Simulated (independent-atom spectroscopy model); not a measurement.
# TbAl₇Fe₅: ion backscattering

Material: TbAl₇Fe₅, density 5.534 g/cm³ (from a DFT-relaxed cell). Simulated ion backscattering from a thin film (Rutherford cross sections with L'Ecuyer screening, mean atomic weights, no energy loss or resonances); ideal resolution, and atoms about as light as the ion give no peak.

Conditions: 0.2 MeV ¹H ions, scattering angle 170°.

```
energy (keV)  assignment  relative intensity  kinematic factor  cross section (b/sr)
       172.4          Al                29.6            0.8622                  5.50
       186.2          Fe                83.8            0.9309                  21.8
       195.0          Tb               100.0            0.9752                   130
```
